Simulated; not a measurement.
ZrO2 (rutile, space group No. 136) under volume change, DFT-LDA with PAW potentials, shape and atoms relaxed at each volume.

```
V (Å³/atom)  E − E(relaxed) (meV/atom)  P (GPa)  gap on the k-mesh (eV)
-----------  -------------------------  -------  ----------------------
11.319                            81.5    25.31                    3.90
11.692                            34.2    15.51                    3.80
12.066                             8.1     7.14                    3.71
12.439                             0.0     0.00                    3.62
12.812                             7.3    -6.06                    3.55
13.185                            27.4   -11.15                    3.48
13.558                            58.5   -15.39                    3.41
```

Question: What does a third-order Birch–Murnaghan fit give for V₀, B₀ and B′?

Answer: V₀ = 12.44 Å³/atom, B₀ = 217 GPa, B′ = 4.5.

Question: How does the gap respond to pressure near equilibrium?

Answer: dE_g/d ln V ≈ -2.7 eV, so dE_g/dP = −(dE_g/d ln V)/B₀ ≈ 12 meV/GPa (for the gap sampled on this mesh).

Space group P4_2/mnm (rutile). The workflow started from a Materials Project entry (that database holds measured and hypothetical structures alike); the Crystallography Open Database copy checked does not list it. It is not the phase usual at ambient conditions (space group No. 14). The cell was relaxed with LDA under the symmetry of its start; its stability against distortions is not shown here. The run is not spin-polarised. Spin–orbit coupling is left out wherever it is not named.

Potentials: the later of the program's two PAW sets.
